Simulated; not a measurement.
Name crystals whose computed values (plane-wave PAW r²SCAN) fall in these windows: highest Γ mode, no LO–TO term (cm⁻¹) 610 to 760; ε0 (static dielectric constant, mean of the tensor's diagonal) 99 to 130.



```json
[
 {"crystal": "HfO2, P4_2/nmc (Hf on 2a, O on 4d)", "highest Γ mode, no LO–TO term (cm⁻¹)": "675", "ε0": "122"}
]
```
Others may fit too. The mean ε0 hides a strong anisotropy: 175 in the plane and 17 along c. The large in-plane value comes mostly from a soft polar mode at 59 cm⁻¹, so it is very sensitive to the functional and the cell.

Not the usual ambient phase: HfO2, P4_2/nmc (Hf on 2a, O on 4d). The cell was relaxed under the symmetry of its start. Named crystals with no word on spin ran without spin polarisation. Spin–orbit coupling is left out wherever it is not named.

Potentials: the earlier of the program's two PAW sets. The files were generated under PBE; for other functionals the program regenerates the frozen cores, and for LDA and PBEsol the local potential too.
